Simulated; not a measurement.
Question: ZrCl4 in space group P2/c (No. 13; Zr on 2e, Cl on 4g, Cl on 4g) is relaxed with LDA (plane waves, PAW). What lattice parameters of the conventional cell result?

Answer: a = 6.144 Å, b = 7.147 Å, c = 6.075 Å, β = 109.2°.

Question: Give the free coordinates with the occupied sites.

Answer: In one choice of origin and axes:

```csv
atom,site,symmetry,x,y,z
Zr,2e,2,0.0000,0.1690,0.2500
Cl,4g,1,0.7371,0.3730,0.0095
Cl,4g,1,0.2346,0.1106,0.9960
```

Question: Is it a metal or does it have a gap at this level?

Answer: A gap of 3.34 eV, indirect.

The workflow started from a Materials Project entry (that database holds measured and hypothetical structures alike); the Crystallography Open Database files this formula in space group No. 13, but the cells were not matched. Whether it is the stable phase at ambient conditions was not checked. Symmetry was held in the LDA relaxation; whether a distortion lowers the energy is not shown. No spin polarisation was allowed. A crystal of weakly bound chains computed without a dispersion correction: the cell and the soft elastic constants depend strongly on that. Scalar-relativistic: spin–orbit coupling is off unless named, which matters more the heavier the elements.

Potentials: the earlier of the program's two PAW sets. The files were generated under PBE; for other functionals the program regenerates the frozen cores, and for LDA and PBEsol the local potential too.
